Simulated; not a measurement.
YPd$_{3}$:
```xyz
4
Lattice="4.1282 0.0000 0.0000 0.0000 4.1282 0.0000 0.0000 0.0000 4.1282" Properties=species:S:1:pos:R:3 pbc="T T T"
Y      0.0000     0.0000     0.0000
Pd     2.0641     2.0641     0.0000
Pd     0.0000     2.0641     2.0641
Pd     2.0641     0.0000     2.0641
```

Relaxed with PBE. Special points in fractions of this cell's reciprocal vectors: Γ (0.000, 0.000, 0.000); X (0.000, 0.500, 0.000); M (0.500, 0.500, 0.000); R (0.500, 0.500, 0.500).

### Question
List the band energies nearest the Fermi level at these points for PBE (plane waves, PAW).

### Answer
In eV from the Fermi level; about four levels below and three above (degenerate sets whole), none deeper than 8.9 eV; points with the same levels are listed once.

```
k                          below                above
-  -----------------------------  -------------------
Γ        -0.47 -0.04 -0.04 -0.04       3.53 3.53 3.53
X        -1.51 -1.36 -0.82 -0.04       2.25 2.25 2.83
M  -1.72 -1.72 -1.53 -1.24 -0.67  1.94 1.94 3.00 3.00
R  -1.85 -1.85 -0.35 -0.35 -0.35  0.89 1.78 1.78 1.78
```

Space group Pm-3m (Cu3Au type). The first step of the workflow began from a Materials Project structure, measured or hypothetical; the Crystallography Open Database files this formula in space group No. 221, but the cells were not matched. Whether it is the stable phase at ambient conditions was not checked. Symmetry was held in the PBE relaxation; its stability against distortions is not shown here. The run is not spin-polarised. Spin–orbit coupling is left out wherever it is not named.

Potentials: the later of the program's two PAW sets.
